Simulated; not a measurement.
Input and command of a calculation (plane waves; scalar-relativistic PAW potentials unless the input names others):

```yaml
crystal:
  lattice:
    - [3.3943767526, 3.3674378546, -3.3674378546]
    - [-3.3674378546, -3.3943767526, -3.3674378546]
    - [-3.3674378546, 3.3674378546, 3.3943767526]
  atoms:
    - { symbol: Ag, position: [0.0, 0.5, 0.0] }
    - { symbol: Na, position: [0.5, 0.5, 0.0] }
    - { symbol: Ag, position: [0.0, 0.5, 0.5] }
    - { symbol: Ag, position: [0.5, 0.5, 0.5] }
    - { symbol: Ag, position: [0.0, 0.0, 0.0] }
    - { symbol: Ag, position: [0.5, 0.0, 0.0] }
    - { symbol: Na, position: [0.0, 0.0, 0.5] }
    - { symbol: Ag, position: [0.5, 0.0, 0.5] }
basis:
  ecutwfc: 420
kpoints:
  mp_grid: { grid: [8, 8, 8] }
hamiltonian:
  xc: pbe
scf:
  occupations: { method: fixed }
  max_iter: 60
output:
  forces: true
  eigenvalues: true
  stress: true
```

```bash
dft run input.yaml --threads 1 --pin off --max-ram 2560MiB --backend cpu --events-out ev --progress --plain --runs-dir out
```

Abridged log:
```
Pseudopotentials: kind: paw
Pseudopotential: Ag, paw, valence charge 19, recommended cutoff 420 eV (normal)
Pseudopotential: Na, paw, valence charge 9, recommended cutoff 420 eV (normal)
Functional definition: PBE
Crystal: 8 atoms, lattice volume = 152.735 Å³
Basis set: ecut = 420 eV, 3019 PW (Γ), exchange–correlation on 80×80×80 points (8 copies of the dense FFT grid, shifted against one another)
Bands: 80, of which v1, the nominal top of the filled ones, is band 66 counted from 1 (65 counted from 0)
Symmetry: 24 space group operations
Space group: R-3m (ITA 166), of the structure as read, at distance tolerance 5.3e-5 Å
k-points: 65 of 512
Initial density: superposition of atomic densities (neutral atoms: chi_scale 0, normalization atom), corrected by the library's trained network
Initial wavefunctions: pseudopotential atomic-orbital guess
Functional: x = pbe(κ = 0.804, μ = 0.21951497), c = pbe(β = 0.06672455)
SCF iter   1: F=—  HF=-48515.767948 eV  |F-HF|=—  |Δ(HF+E_count)|=         —  Δρ=1.38e-3  dr2=1.19e-3  ethr=1.77e-3  ⟨swp⟩=4.0  Hψ=13893  notcnv=0  defer=684
SCF iter   2: F=—  HF=-48515.770819 eV  |F-HF|=—  |Δ(HF+E_count)|=   2.87e-3  Δρ=7.26e-4  dr2=3.48e-4  ethr=9.03e-7  ⟨swp⟩=3.0  Hψ=12655  notcnv=0  defer=779
SCF iter   3: F=—  HF=-48515.770996 eV  |F-HF|=—  |Δ(HF+E_count)|=   1.77e-4  Δρ=1.32e-4  dr2=2.93e-5  ethr=2.64e-7  ⟨swp⟩=2.0  Hψ=7157  notcnv=0  defer=754
SCF iter   4: F=—  HF=-48515.771014 eV  |F-HF|=—  |Δ(HF+E_count)|=   1.78e-5  Δρ=6.14e-5  dr2=4.99e-6  ethr=2.22e-8  ⟨swp⟩=2.0  Hψ=7258  notcnv=0  defer=583
SCF iter   5: F=—  HF=-48515.771014 eV  |F-HF|=—  |Δ(HF+E_count)|=   5.93e-8  Δρ=1.98e-5  dr2=3.85e-7  ethr=3.78e-9  ⟨swp⟩=2.0  Hψ=8462  notcnv=0  defer=584
SCF iter   6: F=-48515.771014 eV  HF=-48515.771014 eV  |F-HF|=1.58e-9  |Δ(HF+E_count)|=   7.15e-8  Δρ=4.37e-6  dr2=2.78e-8  ethr=7.58e-11  ⟨swp⟩=11.1  Hψ=25809  notcnv=0
SCF 1 converged in 6 iterations: F = -48515.771014 eV  dr2 = 2.78e-8
SCF converged after 6 iterations
Free energy (F): -48515.771014 eV
Harris-Foulkes:  -48515.771014 eV  (|F-HF|=1.58e-9)
Internal energy: -48515.771014 eV  (E = F + TS)
E sigma→0 (E₀):  -48515.771014 eV
Fermi energy:    12.957164 eV
--- Forces (eV/Å), atoms counted from 1 ---
  atom   1  Ag     0.00000000     0.00000000     0.00000000
  atom   2  Na     0.00000000     0.00000000     0.00000000
  atom   3  Ag     0.00000000     0.00000000     0.00000000
  atom   4  Ag     0.00000000     0.00000000     0.00000000
  atom   5  Ag     0.00000000     0.00000000     0.00000000
  atom   6  Ag     0.00000000     0.00000000     0.00000000
  atom   7  Na     0.00000000     0.00000000     0.00000000
  atom   8  Ag     0.00000000     0.00000000     0.00000000
--- Stress (GPa, compression-positive) ---
       -0.060157      -0.106894       0.106894
       -0.106894      -0.060157      -0.106894
        0.106894      -0.106894      -0.060157
  P = ⅓ Tr σ = -0.0602 GPa (-0.602 kbar)
```

Task: Find the fault.

Result: The fault is fixed occupations on a metal: they fill the same number of bands at every k-point, while the true filling differs from point to point (scf.occupations: {"method": "gaussian", "width": 0.1} → {"method": "fixed"}, the first being the value of the sound run). Setting it back cures it. The log, from which this was withheld above, says: «WARN: a fill by count may have filled part of one level: at k-index 59 the highest filled band, 12.791238 eV, and the lowest empty band, 12.791238 eV, stand 2.487e-14 eV apart, within the solve's uncertainty, 3.162e-4 eV. If they are one level, whatever splits it, however little, can move the result. A smearing (`scf.occupations.method` with a `width`) well over the split that the run's distortions make …» The run converged all the same, with an energy at zero smearing 27.81 meV/atom above the reference's, pressure -0.06 GPa, largest force 0.000 eV/Å, no gap on the mesh, so convergence alone doesn't show that an input is right. A reference run on usual settings, whose relaxation ended at this geometry, converged, and the end of its own relaxation has pressure 0.12 GPa, largest force 0.000 eV/Å, no gap on the mesh.

It took 48 s on 1 thread of Arm Neoverse V1, on a shared host, peak memory 0.72 GiB.